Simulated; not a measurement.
# From a trial cell to the properties of At (solid)

Computed with an electronic-structure code (plane waves, PAW, 600 eV cutoff): LDA, scalar-relativistic, no spin polarisation, Γ-centred 12×12×4 mesh, 0.05 eV Gaussian smearing; PAW files: the program's generated set soft_2.

The first cell:

```cif
data_structure
_symmetry_space_group_name_H-M 'P 1'
_symmetry_Int_Tables_number 1
_cell_length_a 4.6458
_cell_length_b 4.6458
_cell_length_c 10.6971
_cell_angle_alpha 90.000
_cell_angle_beta 90.000
_cell_angle_gamma 66.416
_cell_volume 211.60
loop_
_atom_site_label
_atom_site_type_symbol
_atom_site_fract_x
_atom_site_fract_y
_atom_site_fract_z
_atom_site_occupancy
At1 At 0.84515 0.15485 0.11750 1
At2 At 0.15485 0.84515 0.88250 1
At3 At 0.34515 0.65485 0.38250 1
At4 At 0.65485 0.34515 0.61750 1
```

The runs in order:

```tsv
run	level	k-mesh	kind	V (Å³/atom)	P (GPa)	E − E(final) (meV/atom)	gap on the mesh (eV)
1	LDA	4×4×2	fixed cell	52.90	-2.8	–	0.66
2	LDA	4×4×2	shape and atoms relaxed, volume fixed	52.90	-1.1	–	0.74
3	LDA	4×4×2	shape and atoms relaxed, volume fixed	52.52	-1.0	–	0.77
4	LDA	4×4×2	shape and atoms relaxed, volume fixed	49.89	-1.0	–	0.73
5	LDA	4×4×2	shape and atoms relaxed, volume fixed	47.40	-1.0	–	0.65
6	LDA	4×4×2	shape and atoms relaxed, volume fixed	45.03	-0.8	–	0.59
7	LDA	12×12×4	shape and atoms relaxed, volume fixed	45.03	-0.9	1.7	0.45
8	LDA	12×12×4	shape and atoms relaxed, volume fixed	44.75	-0.9	0.0	0.46
```

At this volume the pressure is -0.90 GPa; it isn't quite the equilibrium of this level of theory.

The final structure (symmetry read at 0.01 Å). The structure is orthorhombic, space group Cmce (No. 64). The conventional cell has a = 7.946 Å, b = 4.489 Å, c = 10.036 Å, α = 90.00°, β = 90.00°, γ = 90.00°. Around At (site symmetry m) lie 3 At at 3.03 to 3.37 Å. (Neighbours are counted to 15 % beyond the shortest distance.)

- At the final geometry the gap, band path included, is 0.42 eV.
- The runs in the table took roughly 13 core-minutes.

**Reading the result.**

Within 0.6 eV of the edges the projected states are 99 % At 6p at the top of the valence band and 99 % At 6p at the bottom of the conduction band. Spin–orbit coupling, left out here, shifts 6p levels by as much as this gap and could close it. 

For elements this heavy, spin–orbit coupling would shift levels and gaps; it isn't included here. The cutoff lies a little under the one recommended for one of the datasets.
